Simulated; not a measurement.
The relaxed structure here is a generated cell of BP: the first start was made by placing the elements on the sites of a structure type, and the end was not matched to a known phase here, so it may be hypothetical. Known forms of BP include space group No. 216.

One stationary structure of BP. The numbers are results of PBE (plane waves to 420 eV, PAW, scalar-relativistic), not measurements.

```cif
data_B4P4
_chemical_formula_sum 'B4 P4'
_space_group_name_H-M_alt 'P 1'
_space_group_IT_number 1
_cell_length_a 3.04141
_cell_length_b 5.32663
_cell_length_c 5.95928
_cell_angle_alpha 90.000
_cell_angle_beta 90.000
_cell_angle_gamma 90.000
loop_
_space_group_symop_operation_xyz
  'x, y, z'
loop_
_atom_site_label
_atom_site_type_symbol
_atom_site_fract_x
_atom_site_fract_y
_atom_site_fract_z
_atom_site_occupancy
B1 B 0.50000 0.00000 0.65454 1
B2 B 0.50000 0.00000 0.34546 1
B3 B 0.00000 0.50000 0.00000 1
B4 B 0.00000 0.50000 0.50000 1
P1 P 0.00000 0.25204 0.74040 1
P2 P 0.00000 0.25204 0.25960 1
P3 P 0.00000 0.74796 0.74040 1
P4 P 0.00000 0.74796 0.25960 1
```

Q: Find the space group and the Wyckoff positions (tolerance 0.01 Å).

A: Space group Pmmm (No. 47); a = 3.041 Å, b = 5.327 Å, c = 5.959 Å, α = 90.00°, β = 90.00°, γ = 90.00°

```csv
atom,site,symmetry,x,y,z
B,2s,mm2,0.5000,0.0000,0.3455
B,1e,mmm,0.0000,0.5000,0.0000
B,1g,mmm,0.0000,0.5000,0.5000
P,4u,m..,0.0000,0.2520,0.2596
```

Q: Give the shortest distances between elements (the closest pairs, up to four, under 3.6 Å).

A: B–B 1.84 Å; B–P 1.95 Å; P–P 2.64 Å.

The volume per atom comes out as 12.07 Å³. The band gap is no gap (metallic). The density of states at the Fermi level is about 0.29 states/eV/atom (0.05 eV Fermi–Dirac broadening, 15×9×8 k-mesh).

The run was done without spin polarisation, so magnetism was not tested.

The run could not lose the symmetry of its start: the end is stationary, and may be a saddle point rather than a minimum.

It was reached from a disturbed copy of a P4₂/mmc (No. 131) cell, against which it lies -0.07 eV/atom.
